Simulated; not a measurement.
According to PBE in a plane-wave PAW code, Te₂Mo in the trigonal phase (P-3m1; Mo on 1a, Te on 2d) relaxes to a = 3.509 Å, c = 7.926 Å. Mo has 6 nearest neighbours from 2.75 Å (octahedral); Te has 3 nearest neighbours from 2.75 Å (trigonal pyramidal). Its formation energy from the elements is -0.097 eV/atom, with no fitted shifts.

Electronic character: metallic (no gap).

A made-up cell: these elements were put on the sites of a structure type; the Crystallography Open Database copy checked does not list it. It is not the phase usual at ambient conditions (space group No. 194). Symmetry was held in the PBE relaxation; its stability against distortions is not shown here. No spin polarisation was allowed. A crystal of weakly bound layers computed without a dispersion correction: the cell and the soft elastic constants depend strongly on that. The references are the lowest solids computed at this level, not always the standard phases. Spin–orbit coupling is left out wherever it is not named.

Potentials: the later of the program's two PAW sets.
